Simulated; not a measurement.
YSiNO2 in space group P4/mmm (No. 123; Y on 1b, Si on 1c, N on 1d, O on 2f), the unnamed program at the PBEsol level (PAW). The conduction-band minimum lies at Γ, with 1 equivalent valley. Second derivatives d²E/dk² of the lowest band at one valley (eV·Å²), along Cartesian directions:

| direction | d²E/dk² |
|---|---|
| [100] | 23.06 |
| [010] | 23.06 |
| [001] | 19.37 |
| [110] | 23.10 |
| [101] | 21.21 |
| [011] | 21.21 |

Find the principal effective masses, the density-of-states mass and the conductivity mass.

Off-diagonal terms follow from H_xy = H[110] − (H_xx + H_yy)/2, and m*/mₑ = 7.620 eV·Å² over each eigenvalue: 0.33, 0.33, 0.39. One valley's DOS mass (m₁m₂m₃)^(1/3) = 0.35, conductivity mass 3/(Σ 1/mᵢ) = 0.35 mₑ.

What effective density of states Nc follows at 300 K for parabolic valleys?

Nc = 2.509e19 × 1 × (0.35)^(3/2) ≈ 5.2e18 cm⁻³.

With the computed static dielectric constant 91.6 (mean of the diagonal), estimate a hydrogenic donor's binding energy and radius.

E = 13.606 eV × 0.35/91.6² ≈ 0.57 meV; a = 0.529 Å × ε/m* ≈ 140 Å. Semilocal masses tend to be too small where the gap is.

The start of the workflow was typed in or built on a structure type; neither database checked (COD, Materials Project) lists it. COD files the formula under space group No. 15, 63, so this cell is another polymorph or a model. Its standing as an ambient phase is unchecked. The PBEsol relaxation kept the symmetry of its start. At this level the phase is dynamically unstable (imaginary phonons). The run is not spin-polarised. Spin–orbit coupling is left out wherever it is not named.

Potentials: the earlier of the program's two PAW sets. The files were generated under PBE; for other functionals the program regenerates the frozen cores, and for LDA and PBEsol the local potential too.
